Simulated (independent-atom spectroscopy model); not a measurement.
## X-ray reflectivity of Al / SiO₂ / IrO₂ / Cr / GaAs

Calculated: specular X-ray reflectivity by Parratt recursion with Névot-Croce roughness and Henke factors; no beam divergence or background; θ is the grazing angle of incidence, not 2θ. Photon energy 10000 eV; layers from the top.

```tsv
layer	density (g/cm³)	thickness (nm)	roughness of its top (nm)
Al	2.43	5.5	0.4
SiO₂	1.96	4.3	0.57
IrO₂	10.56	3.57	0.81
Cr	6.78	13.4	0.19
GaAs	5.32	substrate	0.28
```

```
θ (°)  log₁₀ R
 0.08    -0.01
 0.11    -0.01
 0.14    -0.01
 0.17    -0.02
  0.2    -0.03
 0.23    -0.06
 0.26    -0.14
 0.29    -0.31
 0.32    -0.60
 0.35    -1.05
 0.38    -1.13
 0.41    -1.04
 0.44    -1.16
 0.47    -1.49
  0.5    -1.91
 0.53    -2.14
 0.56    -2.19
 0.59    -2.22
 0.62    -2.25
 0.65    -2.34
 0.68    -2.56
 0.71    -2.77
 0.74    -2.75
 0.77    -2.72
  0.8    -2.88
 0.83    -3.32
 0.86    -4.16
 0.89    -4.31
 0.92    -4.35
 0.95    -5.54
 0.98    -4.20
 1.01    -3.78
 1.04    -3.83
 1.07    -4.41
  1.1    -5.17
 1.13    -4.07
 1.16    -3.85
 1.19    -4.00
 1.22    -4.53
 1.25    -5.22
 1.28    -4.79
 1.31    -4.76
 1.34    -4.80
 1.37    -4.46
  1.4    -4.24
 1.43    -4.27
 1.46    -4.56
 1.49    -4.93
 1.52    -4.78
 1.55    -4.65
```

The reflectivity stays below one half from 0.29° on. Away from its ends the grid shows 7 minima deeper than 0.02 in log₁₀ R, and log₁₀ R is -4.6 at 1.55°.
